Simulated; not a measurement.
MgSe:
```yaml
crystal:
  lattice:
    - [4.22035, 0.00000, 0.00000]
    - [-2.11017, 3.65493, 0.00000]
    - [0.00000, 0.00000, 6.78263]
  atoms:
    - { symbol: Mg, position: [0.66667, 0.33333, 0.49758] }
    - { symbol: Mg, position: [0.33333, 0.66667, 0.99758] }
    - { symbol: Se, position: [0.66667, 0.33333, 0.87742] }
    - { symbol: Se, position: [0.33333, 0.66667, 0.37742] }
```

Relaxed with PBEsol. Special points in fractions of this cell's reciprocal vectors: Γ (0.000, 0.000, 0.000); M (0.500, 0.000, 0.000); K (0.333, 0.333, 0.000); A (0.000, 0.000, 0.500); L (0.500, 0.000, 0.500); H (0.333, 0.333, 0.500).

Question: List the band energies nearest the valence-band maximum at these points for the unnamed program at the PBEsol level (PAW).

Answer: In eV from the valence-band maximum; about four levels below and three above (degenerate sets whole), none deeper than 8.9 eV; points with the same levels are listed once.

| k | below | above |
|---|---|---|
| Γ | -0.55 -0.55 -0.10 -0.10 0.00 | 2.52 3.80 6.71 6.71 |
| M | -1.97 -1.26 -0.99 -0.46 | 4.04 4.56 5.07 |
| K | -2.45 -2.45 -1.41 -1.41 -1.40 | 4.24 6.66 6.79 6.79 |
| A | -0.33 -0.33 -0.33 -0.33 | 4.06 4.06 6.89 6.89 |
| L | -0.91 -0.91 -0.86 -0.86 | 3.93 3.93 5.50 5.50 |
| H | -2.03 -2.03 -0.57 -0.57 | 4.94 4.94 5.86 5.86 |

Space group P6_3mc (wurtzite). The first step of the workflow began from a Materials Project structure, measured or hypothetical; the Crystallography Open Database copy checked does not list it. COD files the formula under space group No. 225, so this cell is another polymorph or a model. Its standing as an ambient phase is unchecked. The cell was relaxed with PBEsol under the symmetry of its start; its stability against distortions is not shown here. Scalar-relativistic: spin–orbit coupling is off unless named, which matters more the heavier the elements.

Potentials: the later of the program's two PAW sets.
